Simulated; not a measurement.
## Property card for SiC

SiC:
```cif
data_C4Si4
_chemical_formula_sum 'C4 Si4'
_space_group_name_H-M_alt 'Fm-3m'
_space_group_IT_number 225
_space_group_name_Hall '-F 4 2 3'
_cell_length_a 4.05538
_cell_length_b 4.05538
_cell_length_c 4.05538
_cell_angle_alpha 90.000
_cell_angle_beta 90.000
_cell_angle_gamma 90.000
loop_
_atom_site_label
_atom_site_type_symbol
_atom_site_symmetry_multiplicity
_atom_site_Wyckoff_symbol
_atom_site_fract_x
_atom_site_fract_y
_atom_site_fract_z
_atom_site_occupancy
C1 C 4 a 0.00000 0.00000 0.00000 1
Si1 Si 4 b 0.50000 0.50000 0.50000 1
```
(The calculation used a cell of 2 atoms; values per cell refer to that cell.)

Space group Fm-3m (No. 225), rock salt; conventional cell a = 4.055 Å, b = 4.055 Å, c = 4.055 Å, α = 90.00°, β = 90.00°, γ = 90.00°.

Method: the unnamed program at the PBE level (PAW). Structure relaxed to zero pressure with the same functional. Other levels are named where they apply.

**Cell and energy**

```yaml
volume_per_atom: 8.34 Å³
density: 3.99 g/cm³
Formation energy from the elements (no fitted shifts): 0.53 eV/atom
```

**Electronic structure**

```yaml
electronic_character: metallic (no gap)
Density of states at the Fermi level: 0.19 states/eV per atom (mean over ±0.08 eV)
```

**Mechanics**

```yaml
Bulk modulus (Birch–Murnaghan fit): 2440 kbar
Pressure derivative B′: 4.5
```

This is a known high-pressure phase of the composition, computed here at zero pressure and temperature. The cell was relaxed with PBE under the symmetry of its start; whether a distortion lowers the energy is not shown. Its formation energy is positive at this level, so the cell may be metastable or incomplete. The references are the lowest solids computed at this level, not always the standard phases.

Potentials: the later of the program's two PAW sets.
